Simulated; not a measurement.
A starting guess for HfC:

```
CELL_PARAMETERS angstrom
      0.00000     2.51984     2.51984
      2.51984     0.00000     2.51984
      2.51984     2.51984     0.00000
ATOMIC_POSITIONS crystal
  Hf 0.00000 0.00000 0.00000
  C  0.25000 0.25000 0.25000
```

Task: What pressure does the unnamed program at the PBEsol level (PAW) find here?

Result: -4.1 GPa.

Task: Cell and atoms are relaxed under the start's symmetry. What changes?

Result: The volume shrinks by 2.6 % and the energy changes by -5 meV/atom; space group F-43m. Structure at the end of this first relaxation, on a coarse k-mesh:
```
CELL_PARAMETERS angstrom
      0.00000     2.49762     2.49762
      2.49762     0.00000     2.49762
      2.49762     2.49762     0.00000
ATOMIC_POSITIONS crystal
  Hf 0.00000 0.00000 0.00000
  C  0.25000 0.25000 0.25000
```

The start of the workflow was typed in or built on a structure type; neither database checked (COD, Materials Project) lists it. It is not the phase usual at ambient conditions (space group No. 225). The PBEsol relaxation kept the symmetry of its start; its stability against distortions is not shown here. The run is not spin-polarised. Spin–orbit coupling is left out wherever it is not named.

Potentials: the later of the program's two PAW sets.
